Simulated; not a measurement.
CaSe:
```yaml
crystal:
  lattice:
    - [4.86878, 0.00000, 0.00000]
    - [-2.43439, 4.21649, 0.00000]
    - [0.00000, 0.00000, 33.00000]
  atoms:
    - { symbol: Ca, position: [0.33333, 0.66667, 0.45954] }
    - { symbol: Se, position: [0.66667, 0.33333, 0.45231] }
    - { symbol: Se, position: [0.33333, 0.66667, 0.54769] }
    - { symbol: Ca, position: [0.66667, 0.33333, 0.54046] }
```
Free-standing layer in the xy plane with vacuum along z and no interaction between images.

Relaxed with r²SCAN+D4. Special points in fractions of this cell's reciprocal vectors: Γ (0.000, 0.000, 0.000); M (0.500, 0.000, 0.000); K (0.333, 0.333, 0.000).

Task: List the band energies nearest the valence-band maximum at these points for DFT-r²SCAN+D4 with PAW potentials.

Result: In eV from the valence-band maximum; about four levels below and three above (degenerate sets whole), none deeper than 8.9 eV; points with the same levels are listed once.

```json
[
 {"k": "Γ", "below": "-0.59 -0.59 -0.47 -0.47 -0.08", "above": "3.97 5.15 5.19"},
 {"k": "M", "below": "-0.47 -0.24 -0.16 -0.09", "above": "4.37 4.83 5.08"},
 {"k": "K", "below": "-0.93 -0.35 -0.12 -0.12", "above": "3.95 4.45 5.12"}
]
```

Space group P-3m1. The layer was typed in or built on a layer type; whether it exists free-standing was not checked. The r²SCAN+D4 relaxation kept the symmetry of its start; whether a distortion lowers the energy is not shown. Scalar-relativistic: spin–orbit coupling is off unless named, which matters more the heavier the elements.

Potentials: the later of the program's two PAW sets.
